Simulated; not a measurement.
A plane-wave DFT run (scalar-relativistic PAW potentials unless the input names others): input and command.

```yaml
crystal:
  lattice:
    - [-1.8758446451, 1.8758446451, 4.0213076923]
    - [1.8758446451, -1.8758446451, 4.0213076923]
    - [1.8758446451, 1.8758446451, -4.0213076923]
  atoms:
    - { symbol: Zn, position: [0.0, 0.0, 0.0], spin: 2.0 }
    - { symbol: B, position: [0.75, 0.25, 0.5] }
    - { symbol: B, position: [0.25, 0.75, 0.5] }
    - { symbol: B, position: [0.5, 0.5, 0.0] }
basis:
  ecutwfc: 420
kpoints:
  mp_grid: { grid: [16, 16, 16] }
hamiltonian:
  xc: pbe
scf:
  occupations: { method: gaussian, width: 0.1 }
  max_iter: 80
output:
  forces: true
  eigenvalues: true
  stress: true
```

```bash
dft run input.yaml --threads 1 --pin off --max-ram 1331MiB --backend cpu --events-out ev --progress --plain --runs-dir out
```

**Question.** What will the program do with this input?

**Answer.** The program refuses it, because of a moment without spin polarisation (crystal.atoms[0].spin: not typed → 2.0). Without that key it is accepted.

Abridged log:
```
Error: inconsistent input (magnetization.spin_polarized): false but per-atom `spin:`, `per_species`, `initial_magnetization`, `magnetic_field`, or `spin_locking` is set
```